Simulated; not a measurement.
Input:

Input:
```yaml
crystal:
  lattice:
    - [-1.938290665, 5.7454086816, 2.6912498189]
    - [1.938290665, -5.7454086816, 2.6912498189]
    - [1.938290665, 5.7454086816, -2.6912498189]
  atoms:
    - { symbol: Cu, position: [0.8386756593, 0.0097065141, 0.8289691452] }
    - { symbol: Cu, position: [0.1807373689, 0.0097065141, 0.1710308548] }
    - { symbol: Sn, position: [0.4802914095, 0.9802914095, 0.5] }
    - { symbol: S, position: [0.0602464332, 0.736387405, 0.3238590282] }
    - { symbol: S, position: [0.4125283768, 0.736387405, 0.6761409718] }
    - { symbol: S, position: [0.7775107523, 0.7775107523, 0.0] }
kpoints:
  mp_grid: { grid: [13, 13, 13] }
  band_path:
    path:
      - [[0.0, 0.0, 0.0], [0.5, -0.5, 0.5], [0.2784535176, -0.2784535176, 0.7215464824]]  # Γ-X-F_0
      - [[-0.2784535176, 0.2784535176, 0.2784535176], [0.0, 0.0, 0.0], [0.3048537324, 0.3048537324, -0.3048537324]]  # Σ_0-Γ-Λ_0
      - [[0.6951462676, -0.3048537324, 0.3048537324], [0.5, -0.5, 0.5]]  # G_0-X
      - [[0.0, 0.0, 0.0], [0.0, 0.5, 0.0], [0.25, 0.25, 0.25], [0.5, 0.0, 0.0], [0.0, 0.0, 0.0], [0.0, 0.0, 0.5], [0.25, 0.25, 0.25]]  # Γ-R-W-S-Γ-T-W
    npoints: 10
hamiltonian:
  xc: r2scan
  pseudopotentials: { kind: paw }
scf:
  n_extra_bands: 12
  convergence: { dr2_threshold: 0.0000000001 }
  occupations: { method: gaussian, width: 0.05 }
checkpoint: { write: metal.run }
output:
  forces: true
  stress: true
  eigenvalues: true
  cutoff_correction: 700 eV
  dos:
    e_range: [-15.0, 12.0]
    de: 0.05
    nscf_kmesh: { grid: [20, 20, 20] }
    projected: { site_lists: { cell: [Cu, S, Sn] } }
```

Output (shortened):

```
basis.fft_grid_basis auto: the FFT boxes are laid along the combinations [[1, 1, 0], [0, 1, 1], [0, 0, 1]] of the cell's own vectors, 5.382, 3.877 and 6.634 Å …
Pseudopotential: Cu, paw, valence charge 19
Pseudopotential: Sn, paw, valence charge 14
Pseudopotential: S, paw, valence charge 6
Functional definition: r2SCAN
Crystal: 6 atoms, lattice volume = 119.882 Å³
Basis set: ecut = 500 eV, 3011 PW (Γ), FFT grids on a1+a2, a2+a3, a3, exchange–correlation on 160×120×200 points (64 copies of the dense FFT grid, shifted against one another)
Bands: 47, of which v1, the nominal top of the filled ones, is band 35 counted from 1 (34 counted from 0)
Symmetry: 4 space group operations
Space group: Imm2 (ITA 44), of the structure as read, at distance tolerance 4.9e-5 Å
k-points: 343 of 2197 (time reversal used)
SCF iter   1: F=—  HF=-22021.170518 eV  |F-HF|=—  |Δ(HF+E_count)|=         —  Δρ=2.84e-2  dr2=6.87e-1  dr2_τ=1.84e-2  ethr=1.77e-3  ⟨swp⟩=6.3  Hψ=70486  notcnv=0  defer=826
preconditioner: auto → Kerker (q_TF=auto, 2.494 Å⁻¹)
SCF iter   2: F=—  HF=-22021.182170 eV  |F-HF|=—  |Δ(HF+E_count)|=   1.17e-2  Δρ=1.90e-2  dr2=2.27e-1  dr2_τ=4.18e-3  ethr=9.81e-4  ⟨swp⟩=2.0  Hψ=25385  notcnv=0  defer=2220
preconditioner: auto → Resta (q_TF=auto, 2.494 Å⁻¹)
SCF iter   3: F=—  HF=-22021.103350 eV  |F-HF|=—  |Δ(HF+E_count)|=   7.88e-2  Δρ=6.15e-3  dr2=4.24e-2  dr2_τ=1.88e-4  ethr=3.24e-4  ⟨swp⟩=2.1  Hψ=21929  notcnv=0  defer=2220
SCF iter   4: F=—  HF=-22021.095827 eV  |F-HF|=—  |Δ(HF+E_count)|=   7.52e-3  Δρ=1.41e-3  dr2=1.23e-3  dr2_τ=1.31e-5  ethr=6.06e-5  ⟨swp⟩=1.6  Hψ=19429  notcnv=0  defer=2224
SCF iter   5: F=—  HF=-22021.096435 eV  |F-HF|=—  |Δ(HF+E_count)|=   6.08e-4  Δρ=4.24e-4  dr2=2.18e-4  dr2_τ=6.23e-6  ethr=1.76e-6  ⟨swp⟩=2.1  Hψ=19960  notcnv=0  defer=2224
SCF iter   6: F=—  HF=-22021.096455 eV  |F-HF|=—  |Δ(HF+E_count)|=   1.95e-5  Δρ=3.24e-4  dr2=1.18e-4  dr2_τ=8.40e-7  ethr=3.12e-7  ⟨swp⟩=2.0  Hψ=21773  notcnv=0  defer=2224
SCF iter   7: F=—  HF=-22021.096445 eV  |F-HF|=—  |Δ(HF+E_count)|=   9.51e-6  Δρ=9.89e-5  dr2=1.12e-5  dr2_τ=6.07e-8  ethr=1.69e-7  ⟨swp⟩=1.0  Hψ=13896  notcnv=0  defer=2224
SCF iter   8: F=—  HF=-22021.096446 eV  |F-HF|=—  |Δ(HF+E_count)|=   2.13e-7  Δρ=8.37e-6  dr2=1.13e-7  dr2_τ=5.99e-9  ethr=1.60e-8  ⟨swp⟩=2.2  Hψ=19534  notcnv=0  defer=2224
SCF iter  11: F=-22021.096452 eV  HF=-22021.096452 eV  |F-HF|=1.82e-11  |Δ(HF+E_count)|=  9.82e-11  Δρ=1.96e-7  dr2=4.28e-11  dr2_τ=1.78e-12  ethr=1.00e-12  ⟨swp⟩=10.0  Hψ=87710  notcnv=0
SCF 1 converged in 11 iterations: F = -22021.096452 eV  dr2 = 4.28e-11
NSCF: frozen V_eff on 114 k-points
NSCF: frozen V_eff on 1166 k-points
WARN: pass on a band path, mesh or list of k-points …
SCF converged after 11 iterations
Free energy (F): -22021.096452 eV
Harris-Foulkes:  -22021.096452 eV  (|F-HF|=1.82e-11)
Internal energy: -22021.096333 eV  (E = F + TS)
E sigma→0 (E₀):  -22021.096392 eV
Entropy (-TS):   -0.000119 eV (-0.020 meV/atom)
Estimated correction to a cutoff of 700 eV: -0.005448 eV
Fermi energy:    8.822779 eV
--- Per-component energies (eV) ---
  E_band       = -1162.602999
  E_kinetic    = 1105.987353
  E_local      = -12851.227147  (includes V_loc(G=0)·N_el)
  E_nonlocal   = 859.859081
  E_hartree    = 5854.455943
  E_xc         = -813.878954
  E_vxc        = -631.932334  (∫ρ·V_xc dr)
  E_paw        = -9360.920826  (= ΣΔE_a)
  E_vpaw       = -1391.318278  (= ΣTr[D̂ρ^β])
  E_aug_tail   = 0.000301  (compensation charges beyond the density's cutoff)
  E_vtau       = 37.116490  (kinetic-family band-sum trace: ∫τ·v_τ [+ j·A + Jᵃ·Aᵃ] dr)
  E_ewald      = -6815.175887
  E_core_change = -0.196196  (= ΣΔE_core)
  E_smearing   = -0.000119  (= −TS)
  E_closure    =  0.000000  (closes the sum)
  Σ components = -22021.096452   (vs F -22021.096452, Δ=0.00e0)
  [band-id]    e_kinetic+e_local+e_nonlocal+2·e_hartree+e_vxc+e_vpaw+e_augmentation_tail+e_vtau = -1162.602647   (vs E_band -1162.602999, Δ=3.51e-4)
--- Forces (eV/Å), atoms counted from 1 ---
  atom   1  Cu     0.00000000    -0.00068728     0.00089994
  atom   2  Cu     0.00000000     0.00068728     0.00089994
  atom   3  Sn     0.00000000     0.00000000     0.00187331
  atom   4  S      0.00000000    -0.00102370    -0.00156291
  atom   5  S      0.00000000     0.00102370    -0.00156291
  atom   6  S      0.00000000     0.00000000    -0.00055628
  max |Σ_I F_I| component: 8.92e-6 eV/Å
--- Stress (GPa, compression-positive) ---
       -0.001276       0.000000       0.000000
        0.000000       0.003125       0.000000
        0.000000       0.000000       0.000663
  P = ⅓ Tr σ = 0.0008 GPa (0.008 kbar)
--- Band table (eV; the first three rows and the last of 343) ---
  k-point 0: bands = ["-107.0596", "-107.0596", "-62.9452", "-62.9451", "-62.8968", "-62.8967", "-62.8840", "-62.8837", "-14.7169", "-14.6812", "-14.6784", "-14.6089", "-14.5864", "-6.9561", "-5.4380", "-5.1434", "0.5379", "2.7645", "3.0327", "3.1610", …
  k-point 1: bands = ["-107.0596", "-107.0596", "-62.9452", "-62.9451", "-62.8968", "-62.8967", "-62.8840", "-62.8837", "-14.7150", "-14.6824", "-14.6783", "-14.6086", "-14.5871", "-6.9156", "-5.4310", "-5.1386", "0.5298", "2.7915", "3.0206", "3.2269", …
  k-point 2: bands = ["-107.0596", "-107.0596", "-62.9452", "-62.9451", "-62.8969", "-62.8968", "-62.8840", "-62.8837", "-14.7111", "-14.6844", "-14.6779", "-14.6079", "-14.5891", "-6.7969", "-5.4119", "-5.1296", "0.4941", "2.8399", "3.0460", "3.3599", …
  k-point 342: bands = ["-107.0596", "-107.0596", "-62.9452", "-62.9452", "-62.8968", "-62.8967", "-62.8840", "-62.8837", "-14.7148", "-14.6823", "-14.6782", "-14.6085", "-14.5871", "-6.6150", "-5.8207", "-5.2303", "0.5645", "2.9108", "3.5375", "3.8747", …
```

Cost: roughly 29 core-minutes on shared cores.

The workflow started from a Materials Project entry (that database holds measured and hypothetical structures alike); the Crystallography Open Database copy checked does not list it. COD files the formula under space group No. 9, so this cell is another polymorph or a model. Its standing as an ambient phase is unchecked. The r²SCAN relaxation kept the symmetry of its start; whether a distortion lowers the energy is not shown. No spin polarisation was allowed. Scalar-relativistic: spin–orbit coupling is off unless named, which matters more the heavier the elements.

Potentials: the later of the program's two PAW sets.

The program is a plane-wave DFT code.
